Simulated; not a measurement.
Co (fcc (Cu type), space group No. 225) at seven volumes, DFT-LDA with PAW potentials, scaled uniformly. One row is withheld.

```tsv
V (Å³/atom)	P (GPa)
9.156	28.15
9.458	17.80
9.760	?
10.062	0.00
10.364	-7.17
10.666	-13.58
10.967	-19.00
```

**Question.** Fit the shown pressures and predict the withheld one.

**Answer.** P = (3/2)B₀(x^(7/2) − x^(5/2))[1 + (3/4)(B′ − 4)(x − 1)] with x = (V₀/V)^(2/3). Least squares on the six rows gives V₀ = 10.065 Å³/atom, B₀ = 256 GPa, B′ = 3.27. At V = 9.760, x = 1.0207 and P = 8.28 GPa. The run itself gave 8.10 GPa.

Space group Fm-3m (fcc (Cu type)). This is a known high-temperature phase of the composition, computed here at zero pressure and temperature. The LDA relaxation kept the symmetry of its start; its stability against distortions is not shown here. The final state is ferromagnetic, chosen from 3 collinear starts compared on coarse meshes (ties went to the first, and starts can fall back to one state), not a proven ground state.

Potentials: the later of the program's two PAW sets.
